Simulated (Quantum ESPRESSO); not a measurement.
Space group Pm-3m (No. 221); a = 4.712 Å, b = 4.712 Å, c = 4.712 Å, α = 90.00°, β = 90.00°, γ = 90.00°

```json
[
 {"atom": "N", "site": "1b", "symmetry": "m-3m", "x": "0.5000", "y": "0.5000", "z": "0.5000"},
 {"atom": "P", "site": "1a", "symmetry": "m-3m", "x": "0.0000", "y": "0.0000", "z": "0.0000"},
 {"atom": "Ca", "site": "3c", "symmetry": "4/mm.m", "x": "0.0000", "y": "0.5000", "z": "0.5000"}
]
```

The geometry is that of Materials Project entry mp-11824, symmetrised and not relaxed again.

Question: What does LDA (pw.x of Quantum ESPRESSO, ONCV potentials, no spin-orbit coupling) give for the electronic structure near the Fermi level?

Answer: The LDA gap is direct, 0.72 eV at Γ. The cell is held in this high symmetry; tilts and polar distortions were not searched.
